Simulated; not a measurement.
An unnamed-code run. Input:

Unnamed-code input:
```yaml
crystal:
  lattice:
    - [-2.5640455242, 4.0200405872, 4.3851703086]
    - [2.5640455242, -4.0200405872, 4.3851703086]
    - [2.5640455242, 4.0200405872, -4.3851703086]
  atoms:
    - { symbol: Hg, position: [0.1013456927, 0.1624943698, 0.9388513229] }
    - { symbol: Hg, position: [0.7236430469, 0.1624943698, 0.5611486771] }
    - { symbol: Hg, position: [0.2763569532, 0.8375056302, 0.4388513229] }
    - { symbol: Hg, position: [0.8986543073, 0.8375056302, 0.0611486771] }
    - { symbol: K, position: [0.3035721772, 0.5535721772, 0.75] }
    - { symbol: K, position: [0.6964278228, 0.4464278228, 0.25] }
kpoints:
  mp_grid: { grid: [10, 10, 10] }
  band_path:
    path:
      - [[0.0, 0.0, 0.0], [0.5, 0.5, -0.5], [0.3354709522, 0.6645290478, -0.3354709522]]  # Γ-X-F_2
      - [[-0.3354709522, 0.3354709522, 0.3354709522], [0.0, 0.0, 0.0], [0.4601009202, -0.4601009202, 0.4601009202]]  # Σ_0-Γ-Y_0
      - [[0.5398990798, 0.4601009202, -0.4601009202], [0.5, 0.5, -0.5]]  # U_0-X
      - [[0.0, 0.0, 0.0], [0.0, 0.5, 0.0], [0.25, 0.25, 0.25], [0.5, 0.0, 0.0], [0.0, 0.0, 0.0], [0.0, 0.0, 0.5], [0.25, 0.25, 0.25]]  # Γ-R-W-S-Γ-T-W
    npoints: 10
basis: { xc_grid: 2 }
hamiltonian:
  xc: pbesol
  pseudopotentials: { kind: paw }
scf:
  n_extra_bands: 12
  convergence: { dr2_threshold: 0.0000000001 }
  occupations: { method: gaussian, width: 0.1 }
checkpoint: { write: metal.run }
output:
  forces: true
  stress: true
  eigenvalues: true
  cutoff_correction: 700 eV
  dos:
    e_range: [-15.0, 12.0]
    de: 0.05
    nscf_kmesh: { grid: [14, 14, 14] }
    projected: { site_lists: { cell: [Hg, K] } }
```

Output (shortened):

```
Pseudopotentials: kind: paw
Pseudopotential: Hg, paw, valence charge 20
Pseudopotential: K, paw, valence charge 9
Functional definition: PBEsol
Crystal: 6 atoms, lattice volume = 180.802 Å³
Basis set: ecut = 420 eV, 3539 PW (Γ), exchange–correlation on 90×90×90 points (8 copies of the dense FFT grid, shifted against one another)
Bands: 61, of which v1, the nominal top of the filled ones, is band 49 counted from 1 (48 counted from 0)
Symmetry: 8 space group operations
Space group: Imma (ITA 74), of the structure as read, at distance tolerance 5.7e-5 Å
k-points: 171 of 1000
PAW frozen core: Hg, regenerated for the run's functional, and the local potential with it
PAW frozen core: K, regenerated for the run's functional, and the local potential with it
Initial wavefunctions: pseudopotential atomic-orbital guess
Eigensolver: davidson
Functional: x = pbesol(κ = 0.804, μ = 0.12345679012345678), c = pbesol(β = 0.046)
SCF iter   1: F=—  HF=-57705.699824 eV  |F-HF|=—  |Δ(HF+E_count)|=         —  Δρ=2.53e-3  dr2=1.21e-2  ethr=1.77e-3  ⟨swp⟩=7.6  Hψ=40717  notcnv=0  defer=325
all-band conjugate gradients solve this SCF's bands
preconditioner: auto → LDOS
SCF iter   2: F=—  HF=-57705.700972 eV  |F-HF|=—  |Δ(HF+E_count)|=   1.15e-3  Δρ=2.09e-3  dr2=6.88e-3  ethr=1.23e-5  ⟨swp⟩=2.2  Hψ=19849  notcnv=0  defer=436
SCF iter   3: F=—  HF=-57705.698969 eV  |F-HF|=—  |Δ(HF+E_count)|=   2.00e-3  Δρ=4.58e-4  dr2=4.71e-4  ethr=7.02e-6  ⟨swp⟩=2.0  Hψ=16975  notcnv=0  defer=436
SCF iter   4: F=—  HF=-57705.698878 eV  |F-HF|=—  |Δ(HF+E_count)|=   9.08e-5  Δρ=9.03e-5  dr2=2.63e-5  ethr=4.81e-7  ⟨swp⟩=2.0  Hψ=13505  notcnv=0  defer=436
SCF iter   5: F=—  HF=-57705.698886 eV  |F-HF|=—  |Δ(HF+E_count)|=   7.50e-6  Δρ=2.92e-5  dr2=2.42e-6  ethr=2.69e-8  ⟨swp⟩=2.3  Hψ=15155  notcnv=0  defer=436
SCF iter   6: F=—  HF=-57705.698710 eV  |F-HF|=—  |Δ(HF+E_count)|=   1.76e-4  Δρ=1.59e-5  dr2=7.70e-7  ethr=2.46e-9  ⟨swp⟩=2.0  Hψ=14875  notcnv=0  defer=436
SCF iter   7: F=—  HF=-57705.698709 eV  |F-HF|=—  |Δ(HF+E_count)|=   1.98e-7  Δρ=3.59e-6  dr2=1.70e-8  ethr=7.86e-10  ⟨swp⟩=2.0  Hψ=13791  notcnv=0  defer=436
SCF iter   8: F=—  HF=-57705.698709 eV  |F-HF|=—  |Δ(HF+E_count)|=   1.07e-8  Δρ=7.80e-7  dr2=1.43e-9  ethr=1.73e-11  ⟨swp⟩=2.0  Hψ=14727  notcnv=0  defer=436
SCF iter  10: F=-57705.698709 eV  HF=-57705.698709 eV  |F-HF|=1.46e-11  |Δ(HF+E_count)|=  2.18e-11  Δρ=8.64e-8  dr2=1.84e-11  ethr=1.00e-12  ⟨swp⟩=10.6  Hψ=44658  notcnv=0
SCF 1 converged in 10 iterations: F = -57705.698709 eV  dr2 = 1.84e-11
NSCF: frozen V_eff on 114 k-points
NSCF: frozen V_eff on 428 k-points
SCF converged after 10 iterations
Free energy (F): -57705.698709 eV
Harris-Foulkes:  -57705.698709 eV  (|F-HF|=1.46e-11)
Internal energy: -57705.684784 eV  (E = F + TS)
E sigma→0 (E₀):  -57705.691747 eV
Entropy (-TS):   -0.013926 eV (-2.321 meV/atom)
Estimated correction to a cutoff of 700 eV: -0.006480 eV
Fermi energy:    9.495143 eV
--- Per-component energies (eV) ---
  E_band       = -2128.130816
  E_kinetic    = 2926.128058
  E_local      = -14442.651237  (includes V_loc(G=0)·N_el)
  E_nonlocal   = 329.119388
  E_hartree    = 6135.871372
  E_xc         = -1143.456922
  E_vxc        = -1374.960314  (∫ρ·V_xc dr)
  E_paw        = -40726.816873  (= ΣΔE_a)
  E_vpaw       = -1837.513046  (= ΣTr[D̂ρ^β])
  E_aug_tail   = 0.003539  (compensation charges beyond the density's cutoff)
  E_ewald      = -10785.412484
  E_core_change = 1.530375  (= ΣΔE_core)
  E_smearing   = -0.013926  (= −TS)
  E_closure    =  0.000000  (closes the sum)
  Σ components = -57705.698709   (vs F -57705.698709, Δ=0.00e0)
  [band-id]    e_kinetic+e_local+e_nonlocal+2·e_hartree+e_vxc+e_vpaw+e_augmentation_tail = -2128.130868   (vs E_band -2128.130816, Δ=-5.24e-5)
--- Forces (eV/Å), atoms counted from 1 ---
  atom   1  Hg     0.00000000     0.00040848    -0.00025919
  atom   2  Hg     0.00000000    -0.00040848    -0.00025919
  atom   3  Hg     0.00000000     0.00040848     0.00025919
  atom   4  Hg     0.00000000    -0.00040848     0.00025919
  atom   5  K      0.00000000     0.00000000     0.00014205
  atom   6  K      0.00000000     0.00000000    -0.00014205
  max |Σ_I F_I| component: 0.0 eV/Å
--- Stress (GPa, compression-positive) ---
        0.003791       0.000000       0.000000
        0.000000       0.005103       0.000000
        0.000000       0.000000       0.004892
  P = ⅓ Tr σ = 0.0046 GPa (0.046 kbar)
  The stress holds the Pulay correction. Without it, at fixed plane waves, as pw.x and ABINIT print it: P = -0.0167 GPa
  The stress includes an estimate of the error left by incomplete SCF convergence (largest component 0.0000 GPa).
--- Band table (eV; the first three rows and the last of 171) ---
  k-point 0: bands = ["-105.6963", "-105.6951", "-105.6944", "-105.6943", "-54.0930", "-54.0930", "-54.0910", "-54.0850", "-54.0788", "-54.0770", "-54.0763", "-54.0586", "-54.0572", "-54.0554", "-54.0500", "-54.0498", "-21.3114", "-21.2983", "-4.9818", "-4.9331", "-4.8953", "-4.8827", "-4.8802", "-4.8524", "1.6505", "1.8882", "1.9189", "1.9537", "1.9604", "2.0516", "2.0810", "2.1370", "2.1602", "2.2584", "2.4522", "2.5198", "2.5716", "2.5846", "2.6004", "2.7037", "2.7787", "2.9909", "3.1695", "3.1796", "3.2957", "5.7000", "6.7342", "8.2973", "9.2032", "10.4584", "10.5062", "10.9330", "10.9637", "13.1178", "13.1556", "13.4057", "13.8409", "14.0988", "15.0249", "15.6617", "16.2746"]
  k-point 1: bands = ["-105.6962", "-105.6951", "-105.6945", "-105.6943", "-54.0931", "-54.0925", "-54.0911", "-54.0847", "-54.0797", "-54.0763", "-54.0758", "-54.0589", "-54.0576", "-54.0568", "-54.0494", "-54.0491", "-21.3111", "-21.2985", "-4.9788", "-4.9340", "-4.8998", "-4.8850", "-4.8778", "-4.8553", "1.6703", "1.8326", "1.9286", "1.9755", "1.9760", "2.0666", "2.0855", "2.1027", "2.1397", "2.2873", "2.4571", "2.4987", "2.5766", "2.5812", "2.6915", "2.7126", "2.7950", "2.9698", "3.1423", "3.2413", "3.2861", "5.6953", "6.5770", "8.1374", "9.3393", "10.1306", "10.4244", "10.8254", "11.4732", "13.0239", "13.2192", "13.5104", "13.6152", "14.2271", "15.5324", "15.5350", "16.2494"]
  k-point 2: bands = ["-105.6961", "-105.6950", "-105.6946", "-105.6943", "-54.0931", "-54.0914", "-54.0912", "-54.0840", "-54.0813", "-54.0754", "-54.0743", "-54.0599", "-54.0595", "-54.0588", "-54.0485", "-54.0476", "-21.3100", "-21.2993", "-4.9703", "-4.9363", "-4.9087", "-4.8909", "-4.8747", "-4.8627", "1.7104", "1.7756", "1.9039", "1.9812", "1.9998", "2.0311", "2.0563", "2.1298", "2.1368", "2.3331", "2.4512", "2.4748", "2.5745", "2.7090", "2.7286", "2.8349", "2.8409", "2.9302", "3.1539", "3.2597", "3.3158", "5.7088", "6.1776", "7.7135", "9.6847", "9.7415", "10.4165", "10.4792", "12.1069", "12.6709", "13.2158", "13.5581", "14.2283", "14.7015", "15.4033", "15.9314", "16.1818"]
  k-point 170: bands = ["-105.6957", "-105.6957", "-105.6949", "-105.6938", "-54.0947", "-54.0913", "-54.0902", "-54.0862", "-54.0840", "-54.0714", "-54.0699", "-54.0615", "-54.0589", "-54.0571", "-54.0568", "-54.0429", "-21.3063", "-21.3030", "-5.0087", "-4.9595", "-4.9095", "-4.8718", "-4.8634", "-4.8414", "1.7472", "1.7629", "1.7981", "1.9438", "1.9975", "2.0912", "2.1244", "2.1537", "2.2449", "2.3333", "2.4655", "2.5110", "2.5615", "2.6146", "2.6482", "2.8860", "2.9197", "3.0624", "3.1160", "3.2584", "3.9720", "4.5875", "5.0454", "7.9548", "9.6243", "10.9386", "10.9857", "12.7489", "12.7531", "13.0568", "13.6018", "13.6741", "14.0474", "14.4952", "14.6108", "14.7294", "15.0678"]
  band table: 61 of 61 bands, residual norms ≤ 1.0e-3 eV
```

Cost: around 5 core-minutes (rough) on shared cores.

The workflow started from an entry of the Crystallography Open Database (COD). Whether it is the stable phase at ambient conditions was not checked. Symmetry was held in the PBEsol relaxation; whether a distortion lowers the energy is not shown. Axis ratios of metals converge slowly with the k-mesh, so a and c are less sure than the volume. Spin–orbit coupling is left out wherever it is not named.

Potentials: the later of the program's two PAW sets.

The unnamed code is a plane-wave DFT program.
